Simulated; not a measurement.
Relaxed-ion elastic tensor of Yb (fcc (Cu type), Fm-3m) in GPa (Voigt order), DFT-PBE with PAW potentials; density 8.07 g/cm³, 35.61 Å³ per atom.

```csv
,1,2,3,4,5,6
1,23.2,16.0,16.0,0.0,0.0,0.0
2,16.0,23.2,16.0,0.0,0.0,0.0
3,16.0,16.0,23.2,0.0,0.0,0.0
4,0.0,0.0,0.0,21.0,0.0,0.0
5,0.0,0.0,0.0,0.0,21.0,0.0
6,0.0,0.0,0.0,0.0,0.0,21.0
```

Is the crystal mechanically stable?

Yes: the smallest eigenvalue of C is 7.2 GPa.

Work out the Voigt, Reuss and Hill averages.

K_V = 18.4, K_R = 18.4, K_H = 18.4; G_V = 14.0, G_R = 7.1, G_H = 10.6 GPa.

Give Young's modulus, Poisson's ratio, Pugh's ratio and the universal anisotropy index.

E = 9KG/(3K + G) = 26.6 GPa; ν = 0.26; K/G = 1.74 (near the Pugh limit of 1.75, no verdict); A_U = 5G_V/G_R + K_V/K_R − 6 = 4.81.

Estimate the sound speeds and the Debye temperature.

v_l = √((K + 4G/3)/ρ) = 2010 m/s, v_t = √(G/ρ) = 1140 m/s, mean 1270 m/s; Θ = (h/k)(3n/4πV)^(1/3) v_m = 115 K.

Give the Zener ratio and Young's modulus along [100], [110] and [111].

A = 2C44/(C11 − C12) = 5.84; 1/E = S11 − 2(S11 − S12 − S44/2)Γ with Γ = 0, 1/4, 1/3 gives 10.1, 24.3, 45.6 GPa.

Solve the Christoffel equation for the three sound speeds along [100], [110], [111].

Eigenvalues of C_ijkl n_j n_l equal ρv². In km/s, slowest first: [100] 1.61, 1.61, 1.70; [110] 0.67, 1.61, 2.24; [111] 1.08, 1.08, 2.40.

The PBE relaxation kept the symmetry of its start. The workflow began spin-polarised and lost its moments. The 4f shell is in the valence. No Hubbard U is applied. As this level gives no gap, shear constants depend on the k-mesh and smearing (Fermi–Dirac, 0.1 eV here). Scalar-relativistic: spin–orbit coupling is off unless named, which matters more the heavier the elements.

Potentials: the later of the program's two PAW sets.
